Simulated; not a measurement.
Each is relaxed and computed with DFT-r²SCAN with PAW potentials. Which is the only metal?
A) InP, NiAs type
B) InGaP2, R3m (In on 3a, Ga on 3a, P on 3a, P on 3a)
C) CsPH2O4, P2_1 (Pearson symbol mP16)
D) Ga2AsP, R3m (Ga on 3a, Ga on 3a, P on 3a, As on 3a)

A, InP, NiAs type. InP: metal; InGaP2: gap 1.09 eV (direct); CsPH2O4: gap 5.97 eV (indirect); Ga2AsP: gap 1.46 eV (direct). Typed or built starts, not in the databases checked: InP, NiAs type. Not the usual ambient phase: InP, NiAs type. Standing as an ambient phase not checked: InGaP2, R3m (In on 3a, Ga on 3a, P on 3a, P on 3a); CsPH2O4, P2_1 (Pearson symbol mP16); Ga2AsP, R3m (Ga on 3a, Ga on 3a, P on 3a, As on 3a). Perhaps ordered models of mixed-site phases: InGaP2, R3m (In on 3a, Ga on 3a, P on 3a, P on 3a); Ga2AsP, R3m (Ga on 3a, Ga on 3a, P on 3a, As on 3a). All cells were relaxed under the symmetry of their starts (and spin orders); stability against distortions was not tested throughout. Spin–orbit coupling is left out wherever it is not named.

Potentials: the later of the program's two PAW sets.
